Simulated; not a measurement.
**Question.** Mg$_{3}$SnO (anti-perovskite, Pm-3m) is relaxed with DFT-PBEsol with PAW potentials. What lattice parameters of the conventional cell result?

**Answer.** a = 4.348 Å.

**Question.** Is it a metal or does it have a gap at this level?

**Answer.** No gap at this level.

The start of the workflow was typed in or built on a structure type; neither database checked (COD, Materials Project) lists it. Its standing as an ambient phase is unchecked. Symmetry was held in the PBEsol relaxation; of distortions, only those at the zone centre were tested. Scalar-relativistic: spin–orbit coupling is off unless named, which matters more the heavier the elements.

Potentials: the earlier of the program's two PAW sets. The files were generated under PBE; for other functionals the program regenerates the frozen cores, and for LDA and PBEsol the local potential too.
